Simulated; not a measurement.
Computed with an electronic-structure code, DFT PBE, scalar-relativistic, plane waves, PAW. Settings: cutoff 420 eV, Γ-centred meshes spaced at most about 0.3 Å⁻¹, and about 0.25 Å⁻¹ or finer for metals (2π included), Gaussian smearing. Spin is collinear.

Temperature and zero-point effects are left out.

Two forms of GdMnO₃ were relaxed alike.

A. (parallel moments up to 6.8 μB)

```yaml
crystal:
  lattice:
    - [3.83522, 0.00000, 0.00000]
    - [0.00000, 3.83522, 0.00000]
    - [0.00000, 0.00000, 3.83522]
  atoms:
    - { symbol: Gd, position: [0.50000, 0.50000, 0.50000] }
    - { symbol: Mn, position: [0.00000, 0.00000, 0.00000] }
    - { symbol: O, position: [0.00000, 0.50000, 0.00000] }
    - { symbol: O, position: [0.50000, 0.00000, 0.00000] }
    - { symbol: O, position: [0.00000, 0.00000, 0.50000] }
```

B. (opposed, unequal moments (Gd +6.8, Mn -3.2 μB) on the magnetic atoms, averaged by element; signs in the order of the file + + + + − − − − 0 0 0 0 0 0 0 0 0 0 0 0)

```yaml
crystal:
  lattice:
    - [5.70867, 0.00000, 0.00000]
    - [0.00000, 7.63648, 0.00000]
    - [0.00000, 0.00000, 5.34104]
  atoms:
    - { symbol: Gd, position: [0.57198, 0.25000, 0.51748] }
    - { symbol: Gd, position: [0.07198, 0.25000, 0.98252] }
    - { symbol: Gd, position: [0.42802, 0.75000, 0.48252] }
    - { symbol: Gd, position: [0.92802, 0.75000, 0.01748] }
    - { symbol: Mn, position: [0.00000, 0.00000, 0.50000] }
    - { symbol: Mn, position: [0.50000, 0.50000, 0.00000] }
    - { symbol: Mn, position: [0.00000, 0.50000, 0.50000] }
    - { symbol: Mn, position: [0.50000, 0.00000, 0.00000] }
    - { symbol: O, position: [0.96971, 0.25000, 0.39846] }
    - { symbol: O, position: [0.46970, 0.25000, 0.10154] }
    - { symbol: O, position: [0.03029, 0.75000, 0.60154] }
    - { symbol: O, position: [0.53029, 0.75000, 0.89846] }
    - { symbol: O, position: [0.80916, 0.05175, 0.79773] }
    - { symbol: O, position: [0.30916, 0.44825, 0.70227] }
    - { symbol: O, position: [0.19084, 0.55175, 0.20227] }
    - { symbol: O, position: [0.69084, 0.94825, 0.29773] }
    - { symbol: O, position: [0.19084, 0.94825, 0.20227] }
    - { symbol: O, position: [0.69084, 0.55175, 0.29773] }
    - { symbol: O, position: [0.80916, 0.44825, 0.79773] }
    - { symbol: O, position: [0.30916, 0.05175, 0.70227] }
```

Task: Which would you expect to be lower, and how large is the difference?

Result: B is lower, by 165 meV/atom. A has the cubic perovskite type, space group Pm-3m (No. 221), 11.3 Å³/atom and no gap on its mesh; B has space group Pnma (No. 62), 11.6 Å³/atom and a gap of 0.02 eV. Counting O atoms around Gd and Mn (those within 1.25 times the shortest such distance or 1.15 times the sum of covalent radii), A has Gd 12, Mn 6 and B has Gd 8, Mn 6. Their magnetic states differ too, which can make part of the margin. The lower one is the more open, so pressure narrows the difference. In A, around Gd lie 12 O at 2.71 Å and 8 Mn at 3.32 Å; Mn has 6 O at 1.92 Å and 8 Gd at 3.32 Å; O has 2 Mn at 1.92 Å, 4 Gd at 2.71 Å and 8 O at 2.71 Å. In B, Gd is surrounded by 4 O at 2.30–2.36 Å, 2 O at 2.52 Å, 2 O at 2.67 Å, 6 Mn at 3.10–3.38 Å and 1 O at 3.17 Å; around Mn lie 6 O at 1.97–2.11 Å and 6 Gd at 3.10–3.38 Å; O on a site of symmetry m has 2 Mn at 1.99 Å and 2 Gd at 2.30–2.36 Å; 1 more site not described. Origin: A, invented; B, reached from a Materials Project cell.

In such compounds of Gd and Mn a zero gap at this level may well be an artefact, since no Hubbard U is applied. The magnetic state reached may not be the lowest. Cells relaxed within their symmetry can be saddle points. Some candidate types were left out of the draw beforehand, so a known form may be missing.
